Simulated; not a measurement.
Monolayer Cr (flat, centred rectangular, relaxed from a triangular start to a strongly distorted cell of 2.91 Å along x and 3.94 Å along y, Cmmm in the vacuum cell, 2 atoms, antiferromagnetic) under equal strain ε along x and y, atoms relaxed, PBE (plane waves, PAW). Strained cells keep size and symmetry, so buckling is not allowed; words on stability below refer to the unstrained layer.

| ε (%) | tension xx (N/m) |
|---|---|
| -4 | -2.46 |
| -2 | -1.18 |
| 0 | 0.04 |
| 2 | ? |
| 4 | 1.90 |

**Question.** Fit the shown tensions and predict the withheld one.

**Answer.** A parabola gives σ = 0.02 + 54.7ε + (-189)ε² N/m, whose slope estimates C11 + C12. At ε = 0.02 that is 1.04 N/m. The run itself gave 1.06 N/m.

The layer was typed in or built on a layer type; whether it exists free-standing was not checked. It is flat by the symmetry kept. The cell was relaxed with PBE under the symmetry of its start, as lowered by the spin order; its stability against distortions is not shown here. Magnetic state: antiferromagnetic, not a proven ground state. A ferromagnetic start, tried in the undistorted triangular cell, lost its moment and ended higher in energy than the antiferromagnetic order there.

Potentials: the later of the program's two PAW sets.
